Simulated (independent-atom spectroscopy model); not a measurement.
# X-ray reflectivity of Sn / SiO₂

Model calculation of the specular X-ray reflectivity by Parratt recursion with Névot-Croce roughness and Henke factors; no beam divergence or background; θ is the grazing angle of incidence, not 2θ. Photon energy 17479.3 eV; layers from the top.

```tsv
layer	density (g/cm³)	thickness (nm)	roughness of its top (nm)
Sn	6.6	5.82	0.95
SiO₂	2.2	substrate	0.81
```

```tsv
θ (°)	log₁₀ R
0.1	-0.07
0.15	-0.54
0.2	-1.00
0.25	-1.56
0.3	-2.27
0.35	-3.33
0.4	-4.15
0.45	-3.63
0.5	-3.64
0.55	-3.90
0.6	-4.35
0.65	-5.07
0.7	-6.56
0.75	-6.31
0.8	-5.97
0.85	-6.08
0.9	-6.41
0.95	-6.92
1	-7.64
1.05	-8.41
1.1	-8.53
1.15	-8.59
1.2	-8.85
```

The reflectivity stays below one half from 0.15° on. Away from its ends the grid shows 2 minima deeper than 0.02 in log₁₀ R, and log₁₀ R is -8.9 at 1.2°.
